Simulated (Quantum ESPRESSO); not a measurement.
## Band energies of PbS

```
PbS
1.0
    2.03382    -3.52278     0.00000
    2.03382     3.52278     0.00000
    0.00000     0.00000     7.27924
S Pb
2 2
Direct
  0.66676   0.33324   0.29339
  0.33324   0.66676   0.79339
  0.00016   0.99984   0.52741
  0.99984   0.00016   0.02741
```

norm-conserving PBE (stringent potentials; Quantum ESPRESSO, 88 Ry, no spin-orbit coupling); path ΓMKΓALHA,LM,KH; energies in eV from the valence-band maximum.

| k (1/Å) | point | band 24 | band 25 | band 26 | band 27 | band 28 | band 29 | band 30 | band 31 |
|---|---|---|---|---|---|---|---|---|---|
| 0.00 | Γ | -2.24 | -2.24 | -1.79 | -1.79 | -0.02 | 0.42 | 3.17 | 3.17 |
| 0.45 |  | -2.92 | -2.80 | -1.85 | -1.81 | -1.49 | 0.95 | 2.56 | 2.81 |
| 0.89 | M | -4.62 | -3.40 | -1.98 | -1.81 | -1.04 | 0.13 | 1.84 | 2.48 |
| 1.02 |  | -4.56 | -3.53 | -2.35 | -2.04 | -0.86 | 0.54 | 1.95 | 2.53 |
| 1.41 | K | -3.98 | -3.98 | -3.74 | -3.74 | -0.07 | 2.72 | 2.72 | 2.93 |
| 1.61 |  | -3.92 | -3.63 | -3.52 | -3.17 | -0.33 | 2.13 | 2.23 | 2.97 |
| 2.02 |  | -2.65 | -2.52 | -2.47 | -1.73 | -1.43 | 1.76 | 2.06 | 2.41 |
| 2.44 | Γ | -2.24 | -2.24 | -1.79 | -1.79 | -0.02 | 0.42 | 3.17 | 3.17 |
| 2.54 |  | -2.22 | -2.22 | -1.81 | -1.81 | -0.33 | 0.76 | 3.16 | 3.17 |
| 2.87 | A | -2.01 | -2.01 | -2.01 | -1.65 | -1.65 | 2.53 | 2.53 | 3.25 |
| 3.07 |  | -2.81 | -2.12 | -2.12 | -1.13 | -1.13 | 2.28 | 2.28 | 3.34 |
| 3.46 |  | -3.88 | -2.64 | -2.64 | -2.01 | -2.01 | 2.51 | 2.51 | 3.02 |
| 3.76 | L | -3.61 | -2.91 | -2.91 | -2.82 | -2.82 | 2.44 | 2.44 | 2.85 |
| 3.97 |  | -4.13 | -2.86 | -2.86 | -2.37 | -2.37 | 1.61 | 1.61 | 2.92 |
| 4.27 | H | -4.74 | -2.38 | -2.38 | -2.23 | -2.23 | 0.47 | 0.47 | 3.66 |
| 4.46 |  | -4.52 | -2.86 | -2.86 | -1.84 | -1.84 | 0.79 | 0.79 | 3.47 |
| 4.84 |  | -3.69 | -2.82 | -2.82 | -1.11 | -1.11 | 2.00 | 2.00 | 3.09 |
| 5.30 | A | -2.01 | -2.01 | -2.01 | -1.65 | -1.65 | 2.53 | 2.53 | 3.25 |
| 5.30 | L | -3.61 | -2.91 | -2.91 | -2.82 | -2.82 | 2.44 | 2.44 | 2.85 |
| 5.74 | M | -4.62 | -3.40 | -1.98 | -1.81 | -1.04 | 0.13 | 1.84 | 2.48 |
| 5.74 | K | -3.98 | -3.98 | -3.74 | -3.74 | -0.07 | 2.72 | 2.72 | 2.93 |
| 6.17 | H | -4.74 | -2.38 | -2.38 | -2.23 | -2.23 | 0.47 | 0.47 | 3.66 |

The PBE gap is indirect, 0.13 eV, from 90 % of the way from K to Γ to M; the smallest direct gap is 0.44 eV. Another valence extremum on the path lies within 0.02 eV, too close to call.

Spin-orbit coupling is left out; with 6p states at a band edge it can lower the gap by many tenths of an eV, most of a small gap.

Geometry relaxed with PBEsol.

This is not the ordinary phase of the substance; no match was found in the copy of COD used, and its stability was not checked.

Letters of k points follow the standard setting of the lattice, whose axes may be ordered differently from the printed cell.
